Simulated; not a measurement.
Al₂Pt (fluorite or antifluorite type), relaxed and computed with several functionals (plane waves, PAW).

```json
[
 {"functional": "r²SCAN", "a (Å)": "5.904", "ΔH_f (eV/atom)": "-0.97"},
 {"functional": "LDA", "a (Å)": "5.853", "ΔH_f (eV/atom)": "-0.91"},
 {"functional": "PBE", "a (Å)": "5.946", "ΔH_f (eV/atom)": "-0.88"}
]
```

All cells were relaxed under the symmetry of their starts (and spin orders); stability against distortions was not tested throughout. Rows with no word on spin ran without spin polarisation. Scalar-relativistic: spin–orbit coupling is off unless named, which matters more the heavier the elements.

Potentials: the later of the program's two PAW sets.

The program is a plane-wave DFT code.

Formation energies count from the lowest solids of the elements computed at the same level, not from gases.
